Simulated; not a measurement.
SiO₂:
```cif
data_O8Si4
_chemical_formula_sum 'Si4 O8'
_space_group_name_H-M_alt 'P 1'
_space_group_IT_number 1
_cell_length_a 4.98173
_cell_length_b 4.98173
_cell_length_c 6.91953
_cell_angle_alpha 90.000
_cell_angle_beta 90.000
_cell_angle_gamma 90.000
loop_
_space_group_symop_operation_xyz
  'x, y, z'
loop_
_atom_site_label
_atom_site_type_symbol
_atom_site_fract_x
_atom_site_fract_y
_atom_site_fract_z
_atom_site_occupancy
Si1 Si 0.19778 0.19778 0.00000 1
Si2 Si 0.30222 0.69778 0.75000 1
Si3 Si 0.80222 0.80222 0.50000 1
Si4 Si 0.69778 0.30222 0.25000 1
O1 O 0.60882 0.73825 0.68123 1
O2 O 0.76175 0.10882 0.43123 1
O3 O 0.39118 0.26175 0.18123 1
O4 O 0.23825 0.89118 0.93123 1
O5 O 0.10882 0.76175 0.56877 1
O6 O 0.26175 0.39118 0.81877 1
O7 O 0.89118 0.23825 0.06877 1
O8 O 0.73825 0.60882 0.31877 1
```

Relaxed with r²SCAN.

Q: Decompose the optical modes at the zone centre into irreducible representations, and say which are infrared and Raman allowed.

A: Point group 422: Γ_opt = 4A1 + 4A2 + 5B1 + 4B2 + 8E. Infrared: A2, E. Raman: A1, B1, B2, E.

Q: Assign frequencies (DFPT, r²SCAN (plane waves, PAW); without the LO–TO term).

A: B1 49, B1 120, E 152, A1 229, E 272, B2 283, A2 293, A1 366, B1 378, E 382, A1 420, B2 445, E 470, A2 495, E 618, B1 783, B2 787, A2 787, E 794, A1 1081, E 1084, B1 1084, A2 1088, B2 1135, E 1199 cm⁻¹.

Subscripts of B labels follow the axes of the standard setting.

Space group P4_32_12. The workflow started from a Materials Project entry (that database holds measured and hypothetical structures alike); the Crystallography Open Database files this formula in space group No. 96, but the cells were not matched. It is not the phase usual at ambient conditions (space group No. 92, 152, 154). The cell was relaxed with r²SCAN under the symmetry of its start; of distortions, only those at the zone centre were tested.

Potentials: the earlier of the program's two PAW sets.
